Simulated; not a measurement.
HgBr in space group I4/mmm (No. 139; Hg on 4e, Br on 4e) under volume change, the unnamed program at the PBE level (PAW), shape and atoms relaxed at each volume.

```csv
V (Å³/atom),E − E(relaxed) (meV/atom),P (GPa)
31.689,8.5,1.01
32.734,3.4,0.57
33.779,0.8,0.25
34.823,0.0,0.00
35.868,[?],[?]
36.913,2.2,-0.31
37.957,[?],[?]
```

### Question
Complete the blanks.

### Answer

- 35.868, E − E(relaxed) (meV/atom): 0.6
- 35.868, P (GPa): -0.17
- 37.957, E − E(relaxed) (meV/atom): 4.6
- 37.957, P (GPa): -0.40

### Question
What does a third-order Birch–Murnaghan fit give for V₀, B₀ and B′?

### Answer
V₀ = 34.83 Å³/atom, B₀ = 7.0 GPa, B′ = 9.3.

The workflow started from an entry of the Crystallography Open Database (COD). Its standing as an ambient phase is unchecked. Symmetry was held in the PBE relaxation; its stability against distortions is not shown here. The volume lies over 15 % above that of the usual cell of this phase: another minimum, or an error of the functional. A crystal of weakly bound molecules computed without a dispersion correction: the cell and the soft elastic constants depend strongly on that. Spin–orbit coupling is left out wherever it is not named.

Potentials: the later of the program's two PAW sets.
